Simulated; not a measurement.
Input file for the program:

Input:
```yaml
crystal:
  lattice:
    - [1.5571667951, 0.8990306683, 5.0740750922]
    - [-1.5571667951, 0.8990306683, 5.0740750922]
    - [0.0, -1.7980613367, 5.0740750922]
  atoms:
    - { symbol: Al, position: [0.0048901506, 0.0048901506, 0.0048901506] }
    - { symbol: N, position: [0.8728148943, 0.8728148943, 0.8728148943] }
    - { symbol: Si, position: [0.4933510311, 0.4933510311, 0.4933510311] }
    - { symbol: C, position: [0.3789109241, 0.3789109241, 0.3789109241] }
kpoints:
  mp_grid: { grid: [15, 15, 15] }
basis: { xc_grid: 2 }
hamiltonian:
  xc: pbesol
  pseudopotentials: { paw: { folder: ./paw }, kind: paw }
scf:
  occupations: { method: gaussian, width: 0.05 }
relax:
  f_tol: 0.002
  max_steps: 60
  cell: { stress_tol: 0.03 }
output: { eigenvalues: true }
```

Output (shortened):

```
basis.fft_grid_basis auto: the FFT boxes are laid along the combinations [[1, 0, -1], [0, 1, -1], [0, 0, 1]] of the cell's own vectors, 3.114, 3.114 and 5.383 …
Pseudopotential: Al, paw, valence charge 3
Pseudopotential: N, paw, valence charge 5
Pseudopotential: Si, paw, valence charge 4
Pseudopotential: C, paw, valence charge 4
Functional definition: PBEsol
Crystal: 4 atoms, lattice volume = 42.620 Å³
Basis set: ecut = 420 eV, 821 PW (Γ), FFT grids on a1−a3, a2−a3, a3, exchange–correlation on 48×48×72 points (8 copies of the dense FFT grid, shifted against one another)
Bands: 12, of which v1, the nominal top of the filled ones, is band 8 counted from 1 (7 counted from 0)
Symmetry: 6 space group operations
Space group: R3m (ITA 160), of the structure as read, at distance tolerance 3.5e-5 Å
k-points: 344 of 3375 (time reversal used)
SCF iter   1: F=—  HF=-1777.983945 eV  |F-HF|=—  |Δ(HF+E_count)|=         —  Δρ=1.47e-1  dr2=1.56e1  ethr=3.10e-3  ⟨swp⟩=6.2  Hψ=28268  notcnv=0
preconditioner: auto → none
SCF iter   2: F=—  HF=-1773.084327 eV  |F-HF|=—  |Δ(HF+E_count)|=    4.90e0  Δρ=3.63e-2  dr2=8.24e-1  ethr=3.10e-3  ⟨swp⟩=4.7  Hψ=13520  notcnv=0
SCF iter   3: F=—  HF=-1772.814502 eV  |F-HF|=—  |Δ(HF+E_count)|=   2.70e-1  Δρ=1.18e-2  dr2=2.96e-2  ethr=3.10e-3  ⟨swp⟩=3.3  Hψ=9476  notcnv=0
SCF iter   4: F=—  HF=-1772.809205 eV  |F-HF|=—  |Δ(HF+E_count)|=   5.30e-3  Δρ=2.14e-3  dr2=1.04e-3  ethr=1.85e-4  ⟨swp⟩=3.0  Hψ=9930  notcnv=0
SCF iter   5: F=—  HF=-1772.809201 eV  |F-HF|=—  |Δ(HF+E_count)|=   4.37e-6  Δρ=2.65e-4  dr2=6.10e-5  ethr=6.50e-6  ⟨swp⟩=2.2  Hψ=6274  notcnv=0
SCF iter   6: F=—  HF=-1772.809166 eV  |F-HF|=—  |Δ(HF+E_count)|=   3.50e-5  Δρ=5.34e-5  dr2=1.61e-6  ethr=3.81e-7  ⟨swp⟩=2.3  Hψ=5642  notcnv=0
SCF iter   7: F=—  HF=-1772.809165 eV  |F-HF|=—  |Δ(HF+E_count)|=   2.22e-7  Δρ=1.01e-5  dr2=1.02e-7  ethr=6.25e-10  ⟨swp⟩=7.4  Hψ=28091  notcnv=0
SCF iter   8: F=-1772.809165 eV  HF=-1772.809165 eV  |F-HF|=1.59e-8  |Δ(HF+E_count)|=   1.87e-8  Δρ=4.34e-6  dr2=2.02e-8  ethr=6.25e-10  ⟨swp⟩=5.0  Hψ=14469  notcnv=0
SCF 1 converged in 8 iterations: F = -1772.809165 eV  dr2 = 2.02e-8
relax step   1: F+E_penalty+E_count = -1772.80916535 eV  Δ(F+E_penalty+E_count) = +0.000e0 eV  max|allowed force component| = 8.026e-3 eV/Å  Δτ_max = 0.0000 Å  P = +0.003 GPa  Ω = 42.620 Å³  (8 SCF iters, dr2 threshold 1.00e-7 eV, accepted)
Crystal: 4 atoms, lattice volume = 42.621 Å³
iter 1 solved again at ethr=1.50e-9 eV; its pass at ethr=3.10e-3 eV (dr2=2.40e-7 eV) is discarded
SCF iter   1: F=—  HF=-1772.809187 eV  |F-HF|=—  |Δ(HF+E_count)|=         —  Δρ=2.29e-5  dr2=2.33e-7  ethr=1.50e-9  ⟨swp⟩=2.7  Hψ=29298  notcnv=0
preconditioner: auto → none
SCF iter   2: F=—  HF=-1772.809166 eV  |F-HF|=—  |Δ(HF+E_count)|=   2.13e-5  Δρ=8.06e-6  dr2=2.00e-8  ethr=1.46e-9  ⟨swp⟩=2.0  Hψ=6882  notcnv=0
iter 3 did not close the SCF: its close was put off for the readings that it lacked (scf_convergence_deferred on its scf_iter line)
SCF iter   3: F=-1772.809166 eV  HF=-1772.809166 eV  |F-HF|=8.83e-10  |Δ(HF+E_count)|=   3.72e-9  Δρ=2.80e-6  dr2=2.40e-9  ethr=1.25e-10  ⟨swp⟩=2.5  Hψ=5969  notcnv=0
iter 4 did not close the SCF: its close was put off for the readings that it lacked (scf_convergence_deferred on its scf_iter line)
SCF iter   4: F=-1772.809166 eV  HF=-1772.809166 eV  |F-HF|=5.91e-11  |Δ(HF+E_count)|=  2.25e-10  Δρ=7.75e-7  dr2=1.72e-10  ethr=1.50e-11  ⟨swp⟩=2.3  Hψ=6011  notcnv=0
iter 5 did not close the SCF: its close was put off for the readings that it lacked (scf_convergence_deferred on its scf_iter line)
SCF iter   5: F=-1772.809166 eV  HF=-1772.809166 eV  |F-HF|=9.09e-13  |Δ(HF+E_count)|=  3.41e-12  Δρ=1.91e-7  dr2=7.07e-12  ethr=1.07e-12  ⟨swp⟩=2.1  Hψ=5954  notcnv=0
SCF iter   6: F=-1772.809166 eV  HF=-1772.809166 eV  |F-HF|=2.27e-13  |Δ(HF+E_count)|=  1.36e-12  Δρ=3.21e-8  dr2=1.87e-13  ethr=1.00e-12  ⟨swp⟩=1.5  Hψ=10014  notcnv=0
SCF 2 converged in 6 iterations: F = -1772.809166 eV  dr2 = 1.87e-13
relax step   2: F+E_penalty+E_count = -1772.80916557 eV  Δ(F+E_penalty+E_count) = -2.231e-7 eV  max|allowed force component| = 3.294e-3 eV/Å  Δτ_max = 0.0002 Å  P = +0.003 GPa  Ω = 42.621 Å³  energy of the carried Pulay correction = -1.354e-6 eV  (6 SCF …
Crystal: 4 atoms, lattice volume = 42.623 Å³
iter 1 solved again at ethr=4.93e-10 eV; its pass at ethr=3.10e-3 eV (dr2=7.89e-8 eV) is discarded
SCF iter   1: F=—  HF=-1772.809185 eV  |F-HF|=—  |Δ(HF+E_count)|=         —  Δρ=1.20e-5  dr2=7.50e-8  ethr=4.93e-10  ⟨swp⟩=2.4  Hψ=28842  notcnv=0
preconditioner: auto → none
SCF iter   2: F=—  HF=-1772.809164 eV  |F-HF|=—  |Δ(HF+E_count)|=   2.10e-5  Δρ=5.36e-6  dr2=1.01e-8  ethr=4.69e-10  ⟨swp⟩=2.1  Hψ=6865  notcnv=0
SCF iter   3: F=—  HF=-1772.809164 eV  |F-HF|=—  |Δ(HF+E_count)|=   1.81e-9  Δρ=1.78e-6  dr2=2.26e-9  ethr=6.34e-11  ⟨swp⟩=2.1  Hψ=6412  notcnv=0
iter 4 did not close the SCF: its close was put off for the readings that it lacked (scf_convergence_deferred on its scf_iter line)
SCF iter   4: F=-1772.809164 eV  HF=-1772.809164 eV  |F-HF|=2.27e-12  |Δ(HF+E_count)|=  5.33e-10  Δρ=6.95e-7  dr2=9.53e-11  ethr=1.41e-11  ⟨swp⟩=2.0  Hψ=5727  notcnv=0
iter 5 did not close the SCF: its close was put off for the readings that it lacked (scf_convergence_deferred on its scf_iter line)
SCF iter   5: F=-1772.809164 eV  HF=-1772.809164 eV  |F-HF|=4.55e-13  |Δ(HF+E_count)|=  1.09e-11  Δρ=2.03e-7  dr2=7.08e-12  ethr=1.00e-12  ⟨swp⟩=1.1  Hψ=4278  notcnv=0
SCF iter   6: F=-1772.809164 eV  HF=-1772.809164 eV  |F-HF|=4.55e-13  |Δ(HF+E_count)|=  1.36e-12  Δρ=3.31e-8  dr2=2.93e-13  ethr=1.00e-12  ⟨swp⟩=2.0  Hψ=11783  notcnv=0
SCF 3 converged in 6 iterations: F = -1772.809164 eV  dr2 = 2.93e-13
relax step   3: F+E_penalty+E_count = -1772.80916399 eV  Δ(F+E_penalty+E_count) = +1.581e-6 eV  max|allowed force component| = 2.145e-4 eV/Å  Δτ_max = 0.0001 Å  P = +0.001 GPa  Ω = 42.623 Å³  energy of the carried Pulay correction = -3.172e-6 eV  (6 SCF …
Crystal: 4 atoms, lattice volume = 42.623 Å³
iter 1 solved again at ethr=3.30e-7 eV; its pass at ethr=3.10e-3 eV (dr2=5.28e-5 eV) is discarded
SCF iter   1: F=—  HF=-1772.809186 eV  |F-HF|=—  |Δ(HF+E_count)|=         —  Δρ=3.82e-6  dr2=3.77e-9  ethr=3.30e-7  ⟨swp⟩=3.0  Hψ=42387  notcnv=0
preconditioner: auto → none
SCF iter   2: F=—  HF=-1772.809165 eV  |F-HF|=—  |Δ(HF+E_count)|=   2.09e-5  Δρ=2.29e-6  dr2=2.38e-9  ethr=2.36e-11  ⟨swp⟩=3.2  Hψ=9434  notcnv=0
SCF iter   3: F=—  HF=-1772.809165 eV  |F-HF|=—  |Δ(HF+E_count)|=  3.78e-10  Δρ=1.40e-6  dr2=5.65e-10  ethr=1.49e-11  ⟨swp⟩=1.7  Hψ=5428  notcnv=0
SCF iter   4: F=—  HF=-1772.809165 eV  |F-HF|=—  |Δ(HF+E_count)|=  1.91e-11  Δρ=9.85e-7  dr2=2.58e-10  ethr=3.53e-12  ⟨swp⟩=1.0  Hψ=4128  notcnv=0
SCF iter   5: F=—  HF=-1772.809165 eV  |F-HF|=—  |Δ(HF+E_count)|=  1.82e-12  Δρ=6.50e-7  dr2=1.08e-10  ethr=1.61e-12  ⟨swp⟩=1.0  Hψ=4128  notcnv=0
SCF iter   6: F=—  HF=-1772.809165 eV  |F-HF|=—  |Δ(HF+E_count)|=  4.77e-12  Δρ=4.54e-7  dr2=5.24e-11  ethr=1.00e-12  ⟨swp⟩=1.0  Hψ=4128  notcnv=0
SCF iter   7: F=—  HF=-1772.809165 eV  |F-HF|=—  |Δ(HF+E_count)|=  3.41e-12  Δρ=2.44e-7  dr2=1.54e-11  ethr=1.00e-12  ⟨swp⟩=1.0  Hψ=4128  notcnv=0
SCF iter   8: F=-1772.809165 eV  HF=-1772.809165 eV  |F-HF|=9.09e-13  |Δ(HF+E_count)|=  4.55e-13  Δρ=1.64e-7  dr2=6.85e-12  ethr=1.00e-12  ⟨swp⟩=5.0  Hψ=15542  notcnv=0
SCF 4 converged in 8 iterations: F = -1772.809165 eV  dr2 = 6.85e-12
relax step   4: F+E_penalty+E_count = -1772.80916533 eV  Δ(F+E_penalty+E_count) = -1.340e-6 eV  max|allowed force component| = 2.125e-4 eV/Å  Δτ_max = 0.0000 Å  P = +0.001 GPa  Ω = 42.623 Å³  stress off target by 1.80e-3 GPa  SCF on the basis re-selected at …
basis re-selected at this cell: Δ(F+E_penalty+E_count) = -1.340e-6 eV, ΔP = +0.000 GPa vs the last step
the relaxation is at rest under the 6 symmetry operations that the run kept from its start: a minimum is not shown …
SCF converged after 8 iterations
Free energy (F): -1772.809165 eV
Harris-Foulkes:  -1772.809165 eV  (|F-HF|=9.09e-13)
Internal energy: -1772.808887 eV  (E = F + TS)
E sigma→0 (E₀):  -1772.809026 eV
Entropy (-TS):   -0.000279 eV (-0.070 meV/atom)
Fermi energy:    9.531426 eV
--- Per-component energies (eV) ---
  E_band       = 37.007769
  E_kinetic    = 287.099918
  E_local      = -317.470245  (includes V_loc(G=0)·N_el)
  E_nonlocal   = 90.267416
  E_hartree    = 112.157366
  E_xc         = -201.931240
  E_vxc        = -213.869139  (∫ρ·V_xc dr)
  E_paw        = -1174.019977  (= ΣΔE_a)
  E_vpaw       = -33.335844  (= ΣTr[D̂ρ^β])
  E_aug_tail   = 0.000908  (compensation charges beyond the density's cutoff)
  E_ewald      = -569.012932
  E_core_change = 0.099899  (= ΣΔE_core)
  E_smearing   = -0.000279  (= −TS)
  E_closure    =  0.000000  (closes the sum)
  Σ components = -1772.809165   (vs F -1772.809165, Δ=0.00e0)
  [band-id]    e_kinetic+e_local+e_nonlocal+2·e_hartree+e_vxc+e_vpaw+e_augmentation_tail = 37.007746   (vs E_band 37.007769, Δ=-2.30e-5)
--- Forces (eV/Å), atoms counted from 1 ---
  atom   1  Al     0.00000000     0.00000000    -0.00006467
  atom   2  N      0.00000000     0.00000000    -0.00014931
  atom   3  Si     0.00000000     0.00000000    -0.00000126
  atom   4  C      0.00000000     0.00000000     0.00021164
  max |Σ_I F_I| component: 3.61e-6 eV/Å
--- Stress (GPa, compression-positive) ---
        0.000070       0.000000       0.000000
        0.000000       0.000070       0.000000
        0.000000       0.000000       0.001801
  P = ⅓ Tr σ = 0.0006 GPa (0.006 kbar)
--- Band table (eV; the first three rows and the last of 344) ---
  k-point 0: bands = ["-8.8017", "-2.9799", "0.6728", "5.1723", "5.1723", "7.4825", "9.5402", "9.5402", "9.9676", "15.0176", "15.0176", "15.3292"]
  k-point 1: bands = ["-8.7425", "-2.9346", "0.7516", "4.8177", "5.1061", "7.4364", "9.1973", "9.4673", "10.3201", "14.5537", "15.1696", "15.7065"]
  k-point 2: bands = ["-8.5682", "-2.8034", "0.9822", "3.9902", "4.9276", "7.2614", "8.4197", "9.2702", "11.0451", "13.8712", "15.5909", "16.2819"]
  k-point 343: bands = ["-8.6266", "-3.7761", "3.6435", "4.0745", "5.1081", "5.1116", "9.1433", "9.3736", "11.1904", "15.0037", "15.6539", "15.7507"]
--- Relaxed structure (3 steps of the walk, 3 accepted, 1 SCFs on fresh bases) ---
  F+E_penalty+E_count = -1772.80916533 eV   max|allowed force component| = 2.125e-4 eV/Å   (the final SCF, on the basis selected at the relaxed cell)
  cell:  # Å, volume = 42.6228 Å³
    - [1.557232829644041, 0.899068793369244, 5.073927386799453]
    - [-1.557232829644041, 0.899068793369244, 5.073927386799453]
    - [0.0, -1.798137586788486, 5.073927386790594]
  atoms:
    - { symbol: Al, position: [0.004906724756247673, 0.004906724756247673, 0.004906724756247673] }
    - { symbol: N, position: [0.8728187294984554, 0.8728187294984554, 0.8728187294984555] }
    - { symbol: Si, position: [0.4933383118791791, 0.4933383118791791, 0.4933383118791791] }
    - { symbol: C, position: [0.37890323396611736, 0.37890323396611736, 0.37890323396611736] }
```

Cost: about 100 core-seconds (a rough figure) on shared cores.

The start of the workflow was typed in or built on a structure type; neither database checked (COD, Materials Project) lists it. Its standing as an ambient phase is unchecked. The cell was relaxed with PBEsol under the symmetry of its start; whether a distortion lowers the energy is not shown.

Potentials: the earlier of the program's two PAW sets. The files were generated under PBE; for other functionals the program regenerates the frozen cores, and for LDA and PBEsol the local potential too.

The program is a plane-wave DFT code.
